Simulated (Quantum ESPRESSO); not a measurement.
Field gradients of CaHBr from PBE PAW (JTH datasets; density from pw.x of a modified build of Quantum ESPRESSO, gradients reconstructed from it by a script). The input of pw.x:

```
&CONTROL
  calculation = 'scf'
  prefix = 'x'
  pseudo_dir = './pseudo'
  outdir = './out'
  tprnfor = .true.
/
&SYSTEM
  ibrav = 0
  nat = 6
  ntyp = 3
  ecutwfc = 60
  ecutrho = 240
  occupations = 'fixed'
  nbnd = 22
/
&ELECTRONS
  conv_thr = 1e-11
/
ATOMIC_SPECIES
Ca 40.078 Ca.GGA_PBE-JTH.UPF
H 1.008 H.GGA_PBE-JTH.UPF
Br 79.904 Br.GGA_PBE-JTH.UPF
CELL_PARAMETERS angstrom
    3.837290000000     0.000000000000     0.000000000000
    0.000000000000     3.837290000000     0.000000000000
    0.000000000000     0.000000000000     8.278810000000
ATOMIC_POSITIONS crystal
Ca     0.000000000000     0.500000000000     0.161611612273
Ca     0.500000000000     0.000000000000     0.838388387727
H      0.500000000000     0.500000000000     0.000000000000
H      0.000000000000     0.000000000000     0.000000000000
Br     0.000000000000     0.500000000000     0.680840000000
Br     0.500000000000     0.000000000000     0.319160000000
K_POINTS automatic
6 6 3 0 0 0
```
The cell was made here from a computed Materials Project entry: Ca1 and its equivalents moved by 0.04 Å along (0.00, 0.00, 1.00), space group kept. The parent is CaHBr in P4/nmm; whether this form has been observed was not checked. Stability against distortions was not tested. The layers lie 3.0 Å apart; this gap hangs on dispersion, and neither it nor the stacking was checked against the measured crystal.

Vzz is the sum of three terms, each taken along its main axis: the smooth valence density, the ions (nucleus and frozen core) with the augmentation charges of all other spheres, and the all-electron minus smooth density in the atom's own sphere. The split hangs on the datasets.  Cores are frozen. Against all-electron runs on small test molecules, this scheme's |Vzz| missed by −5 % on Br. Ca had no test against all-electron runs.

```tsv
site	smooth valence density	ions and other spheres	own sphere	Vzz (a.u.)
Ca (atoms 1, 2)	0.083	-0.083	___	___
Br (atoms 5, 6)	0.020	-0.031	___	___
```

Q: Complete the blanks.

A: 
- Ca (atoms 1, 2), own sphere: 0.136
- Ca (atoms 1, 2), Vzz (a.u.): 0.136
- Br (atoms 5, 6), own sphere: -0.493
- Br (atoms 5, 6), Vzz (a.u.): -0.505
